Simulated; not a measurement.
**Energy against volume for HfSiO4 (zircon type, space group I4_1/amd)**

HfSiO$_{4}$ (zircon type, space group I4_1/amd)

```yaml
crystal:
  lattice:
    - [-3.32322, 3.32322, 3.00729]
    - [3.32322, -3.32322, 3.00729]
    - [3.32322, 3.32322, -3.00729]
  atoms:
    - { symbol: O, position: [0.13473, 0.31891, 0.81582] }
    - { symbol: O, position: [0.61527, 0.93109, 0.68418] }
    - { symbol: O, position: [0.24691, 0.93109, 0.31582] }
    - { symbol: O, position: [0.50309, 0.31891, 0.18418] }
    - { symbol: O, position: [0.68109, 0.86527, 0.18418] }
    - { symbol: O, position: [0.06891, 0.75309, 0.68418] }
    - { symbol: O, position: [0.06891, 0.38473, 0.31582] }
    - { symbol: O, position: [0.68109, 0.49691, 0.81582] }
    - { symbol: Si, position: [0.50000, 0.50000, 0.00000] }
    - { symbol: Si, position: [0.25000, 0.75000, 0.50000] }
    - { symbol: Hf, position: [0.75000, 0.25000, 0.50000] }
    - { symbol: Hf, position: [0.00000, 0.00000, 0.00000] }
```

Equation-of-state scan: isotropic scaling of the cell above, V₀ being its volume. The atoms relax within the cell's symmetry.

These are PBE (plane waves to 420 eV, PAW, scalar-relativistic) values and carry that method's errors. k mesh 6×6×6 (Γ-centred), Fermi-Dirac smearing 0.05 eV. Energies are smeared free energies. Stress and pressure are positive under compression. With the shape held, the modulus is that of even scaling; a crystal free to change shape is softer. HfSiO4 is run without spin polarisation. HfSiO4 was relaxed with its symmetry unable to fall. Relaxed HfSiO4 has the space group of a phase filed in the COD or a table of measured cells, and wasn't matched to it further. Spin-orbit coupling is left out, though Hf is heavy. The PAW data are the program's earlier set. The zero of ΔE is the relaxed starting cell.

```tsv
V (Å³/cell)	ΔE (eV/atom)	P (GPa)
124.88	0.0301	15.3
126.21	0.0205	12.4
127.53	0.0129	9.7
128.86	0.0071	7.0
130.19	0.0031	4.6
131.52	0.0008	2.2
132.85	0.0000	0.0
134.18	0.0007	-2.1
135.50	0.0029	-4.1
136.83	0.0063	-6.0
138.16	0.0111	-7.8
139.49	0.0170	-9.4
140.82	0.0241	-11.0
```

Derived quantities:

```yaml
pressure_at_the_smallest_volume: 15.3 GPa
energy_cost_of_the_largest_compression: 30.1 meV/atom
energy_cost_of_the_largest_expansion: 24.1 meV/atom
Bulk modulus at fixed cell shape B₀ (third-order Birch-Murnaghan fit): 216 GPa
Pressure derivative B₀′ (fit): 4.5
equilibrium_volume_of_the_fit: 11.07 Å³/atom
Pressure for 5 % compression (fit): 12.4 GPa
```

(Under strain, the slope of the energy per volume gives the stress and its curvature an elastic modulus.)
